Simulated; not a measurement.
GaIr₃C:
```
GaIr3C
1.0
    4.08917     0.00000     0.00000
    0.00000     4.08917     0.00000
    0.00000     0.00000     4.08917
Ga Ir C
1 3 1
Cartesian
  0.00000   0.00000   0.00000
  0.00000   2.04458   2.04458
  2.04458   0.00000   2.04458
  2.04458   2.04458   0.00000
  2.04458   2.04458   2.04458
```

Relaxed with PBE. Special points in fractions of this cell's reciprocal vectors: Γ (0.000, 0.000, 0.000); X (0.000, 0.500, 0.000); M (0.500, 0.500, 0.000); R (0.500, 0.500, 0.500).

### Question
List the band energies nearest the Fermi level at these points for plane-wave PAW PBE.

### Answer
In eV from the Fermi level; about four levels below and three above (degenerate sets whole), none deeper than 8.9 eV; points with the same levels are listed once.

```
k                          below                above
-  -----------------------------  -------------------
Γ  -2.13 -2.13 -2.13 -2.05 -2.05       0.20 0.20 0.20
X        -2.29 -2.29 -2.15 -1.53       0.20 0.20 0.20
M        -2.29 -2.01 -1.35 -1.03       0.62 0.62 1.43
R  -1.45 -1.45 -0.05 -0.05 -0.05  0.99 2.23 2.23 2.23
```

Space group Pm-3m (anti-perovskite). The start of the workflow was typed in or built on a structure type; neither database checked (COD, Materials Project) lists it. Its standing as an ambient phase is unchecked. The cell was relaxed with PBE under the symmetry of its start; its stability against distortions is not shown here. The run is not spin-polarised. Its formation energy is positive at this level, so the cell may be metastable or incomplete. Scalar-relativistic: spin–orbit coupling is off unless named, which matters more the heavier the elements.

Potentials: the earlier of the program's two PAW sets.
